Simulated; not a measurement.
Input, command and steps of a relaxation.

```yaml
crystal:
  lattice:
    - [0.0, 2.3918949487, 2.3918949487]
    - [2.3918949487, 0.0, 2.3918949487]
    - [2.3918949487, 2.3918949487, 0.0]
  atoms:
    - { symbol: Cr, position: [0.0, 0.0, 0.0] }
    - { symbol: Cu, position: [0.75, 0.75, 0.75] }
basis:
  ecutwfc: 420
kpoints:
  mp_grid: { grid: [6, 6, 6] }
hamiltonian:
  xc: pbe
scf:
  occupations: { method: gaussian, width: 0.1 }
  lower_state_search: "off"
output:
  forces: true
  stress: true
  eigenvalues: true
relax:
  adjacent_minimum: "off"
  f_tol: 0.04
  max_steps: 70
  cell: { stress_tol: 0.4 }
```

```bash
dft run input.yaml --threads 1 --pin off --max-ram 2560MiB --backend cpu --events-out ev --progress --plain --runs-dir out
```

Theory: DFT PBE, scalar-relativistic, plane waves, PAW.

Of 7 frames 6 are shown, positions in Å and forces in eV/Å; the SCF threshold varies from step to step. Steps run on the plane waves of an earlier cell, with a Pulay correction in the pressure. The basis is chosen afresh for the last frame, the zero of the energies, and at times for earlier ones too; energy and pressure step there, also at an unchanged geometry. Here that happened at step 5 (-11 meV/atom, 1.5 GPa); the frames before carry an error of that size.

```xyz
2
Lattice="0.0000 2.3919 2.3919 2.3919 0.0000 2.3919 2.3919 2.3919 0.0000" Properties=species:S:1:pos:R:3:forces:R:3 pbc="T T T" step=1 free_energy_over_end_meV_per_atom=398.10 pressure_GPa=40.86
Cr    0.0000    0.0000    0.0000    0.0000    0.0000    0.0000
Cu    3.5878    3.5878    3.5878    0.0000    0.0000    0.0000
2
Lattice="0.0000 2.5085 2.5085 2.5085 0.0000 2.5085 2.5085 2.5085 0.0000" Properties=species:S:1:pos:R:3:forces:R:3 pbc="T T T" step=2 free_energy_over_end_meV_per_atom=69.27 pressure_GPa=12.50
Cr    0.0000    0.0000    0.0000    0.0000    0.0000    0.0000
Cu    3.7628    3.7628    3.7628    0.0000    0.0000    0.0000
2
Lattice="0.0000 2.5676 2.5676 2.5676 0.0000 2.5676 2.5676 2.5676 0.0000" Properties=species:S:1:pos:R:3:forces:R:3 pbc="T T T" step=3 free_energy_over_end_meV_per_atom=16.56 pressure_GPa=2.87
Cr    0.0000    0.0000    0.0000    0.0000    0.0000    0.0000
Cu    3.8515    3.8515    3.8515    0.0000    0.0000    0.0000
2
Lattice="0.0000 2.5863 2.5863 2.5863 0.0000 2.5863 2.5863 2.5863 0.0000" Properties=species:S:1:pos:R:3:forces:R:3 pbc="T T T" step=4 free_energy_over_end_meV_per_atom=13.15 pressure_GPa=0.23
Cr    0.0000    0.0000    0.0000    0.0000    0.0000    0.0000
Cu    3.8795    3.8795    3.8795    0.0000    0.0000    0.0000
2
Lattice="0.0000 2.5863 2.5863 2.5863 0.0000 2.5863 2.5863 2.5863 0.0000" Properties=species:S:1:pos:R:3:forces:R:3 pbc="T T T" step=5 free_energy_over_end_meV_per_atom=1.66 pressure_GPa=1.75
Cr    0.0000    0.0000    0.0000    0.0000    0.0000    0.0000
Cu    3.8795    3.8795    3.8795    0.0000    0.0000    0.0000
2
Lattice="0.0000 2.5989 2.5989 2.5989 0.0000 2.5989 2.5989 2.5989 0.0000" Properties=species:S:1:pos:R:3:forces:R:3 pbc="T T T" step=7 free_energy_over_end_meV_per_atom=0.00 pressure_GPa=0.35
Cr    0.0000    0.0000    0.0000    0.0000    0.0000    0.0000
Cu    3.8984    3.8984    3.8984    0.0000    0.0000    0.0000
```

The start puts this composition into another compound's structure type, which needn't suit it. At the end the space group is F-43m (tolerance 0.05 Å).

Time: 8.8 s on 1 thread of Intel(R) Xeon(R) 6975P-C (Granite Rapids), on a shared host, peak memory 0.36 GiB.

The k mesh is coarse. Spin polarisation was left out, and a magnetic state may lie lower.